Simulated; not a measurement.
TiPbO$_{3}$:
Space group Pm-3m (No. 221); a = 3.9196 Å, b = 3.9196 Å, c = 3.9196 Å, α = 90.00°, β = 90.00°, γ = 90.00°

| atom | site | symmetry | x | y | z |
|---|---|---|---|---|---|
| Ti | 1b | m-3m | 0.5000 | 0.5000 | 0.5000 |
| Pb | 1a | m-3m | 0.0000 | 0.0000 | 0.0000 |
| O | 3c | 4/mm.m | 0.0000 | 0.5000 | 0.5000 |

Relaxed with PBEsol.

Which orbitals make up the states near the band edges in DFT-PBEsol with PAW potentials?

Top 1 eV of the valence band: O 2p 87 %, Pb 6s 9 %. Bottom 1 eV of the conduction band: Ti 3d 86 %, O 2p 10 %. Projections are on Löwdin-orthogonalised atomic valence shells; empty p or d shells of many metals are not among them.

Tabulate the density of states.

States/eV per cell of 5 atoms, in 0.25 eV bins, energy from the valence-band maximum.

```
E (eV)  total  O 2p  Ti 3d  Pb 6p
------  -----  ----  -----  -----
-7.89    0.72  0.21   0.08   0.01
-7.64    2.67  0.72   0.20   0.04
-7.39    2.75  0.70   0.15   0.05
-7.14    0.97  0.24   0.04   0.02
-6.89    0.48  0.11   0.02   0.01
-6.64    0.25  0.05   0.01   0.00
-6.39    0.12  0.02   0.00   0.00
-6.14    0.03  0.00   0.00   0.00
-5.89    0.00  0.00   0.00   0.00
-5.64    0.11  0.06   0.02   0.02
-5.39    0.43  0.26   0.08   0.08
-5.14    0.71  0.44   0.13   0.13
-4.89    2.04  1.41   0.31   0.16
-4.64    5.01  3.40   1.06   0.25
-4.39    4.37  2.97   0.93   0.29
-4.14    4.47  3.20   0.67   0.40
-3.89    4.49  3.32   0.56   0.39
-3.64    4.80  3.59   0.54   0.34
-3.39    3.16  2.34   0.38   0.21
-3.14    2.61  1.98   0.34   0.11
-2.89    3.39  2.69   0.36   0.10
-2.64    3.78  2.92   0.46   0.13
-2.39    2.25  1.68   0.28   0.08
-2.14    3.02  2.28   0.34   0.10
-1.89    2.93  2.39   0.27   0.08
-1.64    3.63  3.11   0.24   0.08
-1.39    6.42  5.64   0.28   0.13
-1.14    6.10  5.34   0.20   0.10
-0.89    3.56  3.08   0.09   0.05
-0.64    3.65  3.26   0.05   0.04
-0.39    0.93  0.79   0.01   0.01
-0.14    0.14  0.10   0.00   0.00
0.11     0.00  0.00   0.00   0.00
0.36     0.00  0.00   0.00   0.00
0.61     0.00  0.00   0.00   0.00
0.86     0.00  0.00   0.00   0.00
1.11     0.00  0.00   0.00   0.00
1.36     0.00  0.00   0.00   0.00
1.61     0.34  0.01   0.33   0.00
1.86     1.19  0.07   1.10   0.01
2.11     1.46  0.14   1.27   0.03
2.36     1.86  0.23   1.53   0.07
2.61     2.49  0.34   1.92   0.19
2.86     2.91  0.44   2.16   0.24
3.11     4.83  0.83   3.44   0.46
3.36     5.84  1.03   4.17   0.53
3.61     3.23  0.49   2.09   0.53
3.86     1.34  0.22   0.62   0.39
4.11     1.69  0.15   0.76   0.53
4.36     2.67  0.28   0.98   1.03
4.61     2.16  0.31   0.87   0.71
4.86     2.41  0.38   1.15   0.61
5.11     2.42  0.45   0.85   0.91
5.36     2.98  0.61   0.58   1.58
5.61     4.12  0.83   0.87   2.14
5.86     3.26  0.66   0.66   1.75
6.11     3.64  0.70   0.51   2.26
6.36     4.83  0.97   0.85   2.81
```

This is a known high-temperature phase of the composition, computed here at zero pressure and temperature. The PBEsol relaxation kept the symmetry of its start. At this level the phase is dynamically unstable (imaginary phonons). No spin polarisation was allowed. Spin–orbit coupling is left out wherever it is not named.

Potentials: the earlier of the program's two PAW sets. The files were generated under PBE; for other functionals the program regenerates the frozen cores, and for LDA and PBEsol the local potential too.
